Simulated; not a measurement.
**HfO₂ (P4_2/mnm), a vibration from a frozen displacement**

All numbers below come from DFT LDA, scalar-relativistic, plane waves, PAW. Cutoff 420 eV, Γ-centred 6×6×8 k-points, Gaussian smearing of 0.05 eV. Spin–orbit coupling is left out, which matters for the heavy elements here. No spin polarisation. Energies are free energies at this smearing, counted from the undisturbed cell; pressure is positive in compression.

The undisturbed cell (relaxed at this level; this rutile-type form isn't the usual structure):

```
Hf O
1.0
     4.78890    0.00000    0.00000
     0.00000    4.78890    0.00000
     0.00000    0.00000    3.18582
Hf O
2 4
Direct
  0.00000 0.00000 0.00000
  0.50000 0.50000 0.50000
  0.19511 0.80489 0.50000
  0.30489 0.30489 0.00000
  0.69511 0.69511 0.00000
  0.80489 0.19511 0.50000
```

Atom 1 (Hf) is moved by x along the Cartesian unit vector (0.707, -0.707, 0.000); the cell and all other atoms stay fixed. The cell's volume is 73.06 Å³; the moved atoms weigh 178.490 u together and the others 242.486 u. Some rows repeat others by symmetry and weren't run.

| x (Å) | ΔE (meV/cell) | total force on the moved atoms along the move (eV/Å) | pressure (GPa) |
| --- | --- | --- | --- |
| -0.6000 | 4034.11 | 13.7025 | 14.9694 |
| -0.5250 | 3069.52 | 12.0000 | 11.4090 |
| -0.4500 | 2236.12 | 10.2159 | 8.3113 |
| -0.3750 | 1537.65 | 8.4102 | 5.7051 |
| -0.3000 | 974.05 | 6.6254 | 3.6018 |
| -0.2250 | 542.62 | 4.8887 | 1.9969 |
| -0.1500 | 239.23 | 3.2115 | 0.8739 |
| -0.0750 | 59.49 | 1.5892 | 0.2121 |
| 0.0000 | 0.00 | 0.0000 | -0.0060 |
| 0.0750 | 59.49 | -1.5892 | 0.2121 |
| 0.1500 | 239.23 | -3.2115 | 0.8739 |
| 0.2250 | 542.62 | -4.8887 | 1.9969 |
| 0.3000 | 974.05 | -6.6254 | 3.6018 |
| 0.3750 | 1537.65 | -8.4102 | 5.7051 |
| 0.4500 | 2236.12 | -10.2159 | 8.3113 |
| 0.5250 | 3069.52 | -12.0000 | 11.4090 |
| 0.6000 | 4034.11 | -13.7025 | 14.9694 |

What frequency belongs to this motion?

The force constant is k = −dF/dx = 21.189 eV/Å², from the parabola through x = -0.0750, 0 and 0.0750. In every cell the moved atoms swing against the rest, so the mass is μ = m₁m₂/(m₁ + m₂) = 102.812 u, and ν̃ = 521.5 cm⁻¹ × √(|k|/μ) = 237 cm⁻¹. The pattern needn't be a normal mode: ν̃² is then a weighted mean of the squared nonzero frequencies at the zone centre of this cell, taken without macroscopic field, so it lies between the lowest and the highest of them.

How far does the harmonic law reach?

At x = -0.600 Å, kx²/2 = 3813.96 meV against the computed 4034.11 meV (+5.8 %): the well is still close to harmonic there.

The pressure changes with x². What does that say about the frequency under compression?

With E = k(V)x²/2, k ∝ V^(−2γ) and x scaling with the cell as V^(1/3), P − P0 = −∂E/∂V = (2γ − 2/3) ΔE/V. At x = 0.1500 Å, V(P − P0) = 73.06 × 0.87986 / 160.2 eV = 401.23 meV and ΔE = 239.23 meV, so γ = 1/3 + V(P − P0)/(2ΔE) = 1.17. This is the Grüneisen parameter of the motion under uniform scaling of the cell: shrinking the cell evenly by 1 % in volume raises the frequency by about 1.17 %.

Cost: 9 of the runs behind this (LDA single point; inputs of 6 atoms) needed 5.8 to 28 s of wall time each (median 19 s), on one thread of virtual AMD Turin (Zen 5). Launch command: `dft run input.yaml --threads 1 --pin off --max-ram 2560MiB --backend cpu --events-out ev --progress --plain --runs-dir out`. The hosts were shared, and the program was a development build.
